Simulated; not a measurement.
The relaxed structure here is a generated cell of MoS2: the first start was made by placing the elements on the sites of a structure type, and the end was not matched to a known phase here, so it may be hypothetical. Known forms of MoS2 include space group No. 160, 194.

The end point of a relaxation of MoS$_{2}$. Space group Pnnm (No. 58), AFLOW prototype AB2_oP6_58_a_g (as in Fe2C). These are PBE (plane waves to 420 eV, PAW, scalar-relativistic) values and carry that method's errors.

```cif
data_Mo2S4
_chemical_formula_sum 'Mo2 S4'
_space_group_name_H-M_alt 'Pnnm'
_space_group_IT_number 58
_space_group_name_Hall '-P 2 2n'
_cell_length_a 5.26714
_cell_length_b 6.02300
_cell_length_c 3.16121
_cell_angle_alpha 90.000
_cell_angle_beta 90.000
_cell_angle_gamma 90.000
loop_
_atom_site_label
_atom_site_type_symbol
_atom_site_symmetry_multiplicity
_atom_site_Wyckoff_symbol
_atom_site_fract_x
_atom_site_fract_y
_atom_site_fract_z
_atom_site_occupancy
Mo1 Mo 2 a 0.00000 0.00000 0.00000 1
S1 S 4 g 0.19382 0.35979 0.00000 1
```

| Property | Result |
|---|---|
| Volume per atom | 16.71 Å³ |
| Band gap | no gap (metallic) |
| Density of states at the Fermi level | about 0.36 states/eV/atom (0.05 eV Fermi–Dirac broadening, 9×8×15 k-mesh) |
| Shortest distances | Mo–S 2.40 Å; S–S 2.65 Å; Mo–Mo 3.16 Å |
| k-mesh | 9×8×15 |

Band energies at high-symmetry points (eV from the Fermi level; labels of this space group; no spin-orbit coupling), from −5 eV up to 2.3 eV:

| point | energies |
|---|---|
| Γ | -4.53 -3.79 -3.69 -3.21 -3.16 -2.02 -1.66 -1.24 -0.39 -0.33 -0.02 -0.01 0.28 0.34 0.58 |
| X | -4.33 -4.33 -4.05 -4.05 -3.37 -3.37 -1.66 -1.66 -1.20 -1.20 -1.15 -1.15 1.33 1.33 1.77 1.77 |
| S | -4.43 -4.43 -3.48 -3.48 -3.05 -3.05 -2.44 -2.44 -1.68 -1.68 -0.41 -0.41 0.16 0.16 2.19 2.19 |
| Y | -4.08 -4.08 -3.12 -3.12 -1.64 -1.64 -1.47 -1.47 -0.83 -0.83 1.18 1.18 1.56 1.56 |
| Z | -4.46 -4.46 -4.14 -4.14 -4.01 -4.01 -1.87 -1.87 -0.15 -0.15 1.78 1.78 2.15 2.15 |
| U | -4.27 -4.27 -3.35 -3.35 -1.04 -1.04 -0.19 -0.19 0.05 0.05 2.20 2.20 |
| R | -4.38 -4.38 -4.37 -4.37 -2.69 -2.69 -1.69 -1.69 -0.31 -0.31 0.96 0.96 2.14 2.14 |
| T | -3.99 -3.99 -3.91 -3.91 -2.51 -2.51 -2.42 -2.42 -1.31 -1.31 1.35 1.35 |

No spin polarisation in the result.

The run could not lose the symmetry of its start; a randomly shaken copy of 12 atoms returns to this structure.
